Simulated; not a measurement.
Ni₂Si (Co2Si type, space group Pnma)

```
CELL_PARAMETERS angstrom
      4.93785     0.00000     0.00000
      0.00000     3.69566     0.00000
      0.00000     0.00000     7.00770
ATOMIC_POSITIONS crystal
  Ni 0.54217 0.25000 0.79440
  Ni 0.04217 0.25000 0.70560
  Ni 0.45783 0.75000 0.20560
  Ni 0.95783 0.75000 0.29440
  Ni 0.17043 0.25000 0.06003
  Ni 0.67043 0.25000 0.43997
  Ni 0.82957 0.75000 0.93997
  Ni 0.32957 0.75000 0.56003
  Si 0.71035 0.25000 0.11441
  Si 0.21035 0.25000 0.38559
  Si 0.28965 0.75000 0.88559
  Si 0.78965 0.75000 0.61441
```

Equation-of-state scan: isotropic scaling of the cell above, V₀ being its volume. The atoms relax within the cell's symmetry.

Calculation: r2SCAN (plane waves to 500 eV, PAW, scalar-relativistic). k mesh 8×10×6 (Γ-centred), Fermi-Dirac smearing 0.05 eV. Energies are smeared free energies. Compression counts positive. With the shape held, the modulus is that of even scaling; a crystal free to change shape is softer. Ni2Si is run without spin polarisation. Ni2Si was relaxed with its symmetry unable to fall. Relaxed Ni2Si has the space group of a phase filed in the COD or a table of measured cells, and wasn't matched to it further. ΔE is measured from the relaxed starting cell. The last digit holds for this mesh only.

```
V (Å³/atom)  ΔE (meV/atom)
-----------  -------------
10.017                29.5
10.145                18.4
10.273                10.1
10.401            withheld
10.529                 1.1
10.657                 0.0
10.785                 1.0
10.912                 4.0
11.040                 8.8
11.168                15.3
11.296                23.4
```

**Question.** Fit a third-order Birch-Murnaghan form (E₀, V₀, B₀, B₀′ free) to the given rows and predict ΔE at V = 10.401.

**Answer.** Least squares on the 10 given rows: ΔE = E₀ + (9V₀B₀/16)·y²·[2 + (B₀′ − 4)y], y = (V₀/V)^(2/3) − 1, with V₀ = 10.657 Å³/atom, B₀ = 218.6 GPa (160.2 GPa = 1 eV/Å³; the term in eV is multiplied by 1000), B₀′ = 4.76, E₀ = 0.00 meV/atom; root-mean-square residual 0.03 meV/atom. At 10.401 the fit gives 4.4 meV/atom; the calculation gives 4.4 meV/atom, the same to the digits shown. For the pressure the fit gives 5.6 GPa against the computed 5.6 GPa.

(Under strain, the slope of the energy per volume gives the stress and its curvature an elastic modulus.)
